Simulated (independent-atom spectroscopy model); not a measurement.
**LaPr₃: ion backscattering**

Material: LaPr₃, density 6.337 g/cm³ (from a DFT-relaxed cell). Simulated ion backscattering from a thin film (Rutherford cross sections with L'Ecuyer screening, mean atomic weights, no energy loss or resonances); ideal resolution, and atoms about as light as the ion give no peak.

Input settings:

```yaml
task: "rbs"
elements: ["La", "Pr"]
counts: [1, 3]
density: 6.337   # g/cm^3
ion: "He"
ion_energy: 2.0   # MeV
scattering_angle: 170   # deg
```

Conditions: 2 MeV ⁴He ions, scattering angle 170°.

```tsv
energy (keV)	assignment	relative intensity	kinematic factor	cross section (b/sr)
1784	La	31.1	0.8919	4.22
1787	Pr	100.0	0.8933	4.52
```

Q: How do the shares of the listed intensity compare with the atomic fractions?

A: Pr: 76.3 % of the intensity, 75.0 % of the atoms; La: 23.7 % of the intensity, 25.0 % of the atoms. The Rutherford cross section grows roughly as Z².
